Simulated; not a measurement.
AlP in space group P6_422 (No. 181; Al on 3c, P on 3d) at seven volumes, PBEsol (plane waves, PAW), shape and atoms relaxed at each. One row is withheld.

```csv
V (Å³/atom),P (GPa),gap on the k-mesh (eV)
16.554,10.97,0.64
17.100,6.74,0.73
17.646,?,?
18.192,0.00,0.84
18.737,-2.67,0.87
19.283,-4.95,0.90
19.829,-6.90,0.92
```

Q: Fit the shown pressures and predict the withheld one.

A: Third-order Birch–Murnaghan: P = (3/2)B₀(x^(7/2) − x^(5/2))[1 + (3/4)(B′ − 4)(x − 1)] with x = (V₀/V)^(2/3). Least squares on the six rows gives V₀ = 18.191 Å³/atom, B₀ = 95.72 GPa, B′ = 4.13. At V = 17.646, x = 1.0205 and P = 3.10 GPa. The run itself gave 3.11 GPa.

Q: Do the same for the gap.

A: A parabola in y = ln(V/V₀) gives E_g = 0.84 + (1.5)y + (-6)y² eV; at y = -0.0304 that is 0.79 eV. The run gave 0.80 eV.

The start of the workflow was typed in or built on a structure type; neither database checked (COD, Materials Project) lists it. It is not the phase usual at ambient conditions (space group No. 216). The PBEsol relaxation kept the symmetry of its start; whether a distortion lowers the energy is not shown.

Potentials: the earlier of the program's two PAW sets. The files were generated under PBE; for other functionals the program regenerates the frozen cores, and for LDA and PBEsol the local potential too.
